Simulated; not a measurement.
CsI (CsCl type, Pm-3m) at seven volumes, plane-wave PAW r²SCAN, scaled uniformly. One row is withheld.

| V (Å³/atom) | P (GPa) | gap on the k-mesh (eV) |
|---|---|---|
| 44.601 | 1.46 | 4.52 |
| 46.071 | 0.88 | 4.57 |
| 47.541 | 0.40 | 4.62 |
| 49.012 | 0.00 | 4.51 |
| 50.482 | -0.33 | 4.41 |
| 51.952 | -0.61 | 4.31 |
| 53.423 | ? | ? |

Q: Fit the shown pressures and predict the withheld one.

A: P = (3/2)B₀(x^(7/2) − x^(5/2))[1 + (3/4)(B′ − 4)(x − 1)] with x = (V₀/V)^(2/3). Least squares on the six rows gives V₀ = 49.013 Å³/atom, B₀ = 12.1 GPa, B′ = 5.14. At V = 53.423, x = 0.9442 and P = -0.84 GPa. The run itself gave -0.84 GPa.

Q: Do the same for the gap.

A: A parabola in y = ln(V/V₀) gives E_g = 4.53 + (-2.5)y + (-27)y² eV; at y = 0.0862 that is 4.12 eV. The run gave 4.22 eV, so one smooth curve does not hold; the edges may move to other bands or points.

The r²SCAN relaxation kept the symmetry of its start. Spin–orbit coupling is left out wherever it is not named.

Potentials: the later of the program's two PAW sets.
